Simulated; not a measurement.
MgGa₂O₄:
```
CELL_PARAMETERS angstrom
      0.00000     4.16981     4.16981
      4.16981     0.00000     4.16981
      4.16981     4.16981     0.00000
ATOMIC_POSITIONS crystal
  Ga 0.62500 0.62500 0.62500
  Ga 0.12500 0.62500 0.62500
  Ga 0.62500 0.12500 0.62500
  Ga 0.62500 0.62500 0.12500
  Mg 0.25000 0.25000 0.25000
  Mg 0.00000 0.00000 0.00000
  O  0.86371 0.86371 0.86371
  O  0.40887 0.86371 0.86371
  O  0.86371 0.40887 0.86371
  O  0.86371 0.86371 0.40887
  O  0.38629 0.38629 0.38629
  O  0.84113 0.38629 0.38629
  O  0.38629 0.84113 0.38629
  O  0.38629 0.38629 0.84113
```

Relaxed with r²SCAN. Special points in fractions of this cell's reciprocal vectors: Γ (0.000, 0.000, 0.000); X (0.500, 0.000, 0.500); U (0.625, 0.250, 0.625); K (0.375, 0.375, 0.750); L (0.500, 0.500, 0.500); W (0.500, 0.250, 0.750).

Q: List the band energies nearest the valence-band maximum at these points for DFT-r²SCAN with PAW potentials.

A: In eV from the valence-band maximum; about four levels below and three above (degenerate sets whole), none deeper than 8.9 eV; points with the same levels are listed once.

| k | below | above |
|---|---|---|
| Γ | -0.23 -0.23 0.00 0.00 0.00 | 4.11 6.96 6.96 6.96 |
| X | -0.31 -0.31 -0.12 -0.12 | 7.46 7.46 8.94 8.94 |
| U | -0.55 -0.40 -0.38 -0.08 | 7.55 7.82 8.32 |
| L | -0.38 -0.38 -0.35 -0.08 -0.08 | 6.66 7.30 8.66 8.66 |
| W | -0.50 -0.50 -0.29 -0.29 | 7.85 7.85 8.50 8.50 |

Space group Fd-3m (spinel). The r²SCAN relaxation kept the symmetry of its start; of distortions, only those at the zone centre were tested. Scalar-relativistic: spin–orbit coupling is off unless named, which matters more the heavier the elements.

Potentials: the later of the program's two PAW sets.
